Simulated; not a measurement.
## Formation energy of antifluorite-structured Pa2Te

Computed with an electronic-structure code (plane waves, PAW, 420 eV cutoff): PBEsol, scalar-relativistic, collinear spin, 8×8×8 k-mesh, Gaussian smearing of 0.05 eV. The datasets are the program's generated set soft_2.

The structure was built from a prototype; whether the compound forms in it isn't claimed.

Symmetry: Fm-3m, No. 225, cubic system. Conventional cell: a = 7.014 Å, b = 7.014 Å, c = 7.014 Å, α = 90.00°, β = 90.00°, γ = 90.00°. Pa (site symmetry -43m) has 4 Te at 3.04 Å as nearest neighbours. Te (site symmetry m-3m) has 8 Pa at 3.04 Å as nearest neighbours. (Shells end 15 % past the nearest neighbour.)

The elements were computed in their standard states with the same datasets, cutoff and functional (metals past bismuth relaxed, though not below 94.5 % of their measured volumes, the rest of the way estimated from pressure and bulk modulus). Total energies depend on the potentials used, so only differences within one code and one set of settings carry meaning.

Energy of the relaxed cell (3 atoms, smearing extrapolated to zero): -33834.184 eV. Elements, in eV/atom: Pa -13466.883, Te -6901.513.

Task: What is the formation energy?

Result: [-33834.184 − (2 × -13466.883 + 1 × -6901.513)] / 3 = 0.37 eV/atom, or 35 kJ per mole of atoms.

The value is for 0 K, without zero-point energy. A positive value means that this structure is unstable even against the elements at this level.

These numbers lack spin–orbit coupling. The starting moments died out; a magnetic state reached from other starts isn't excluded.

Run times: 5 of the runs behind this (inputs of 3 atoms) took 11 to 25 s of wall time each (median 12 s), on 4 threads (processor not recorded). The program was a development build.
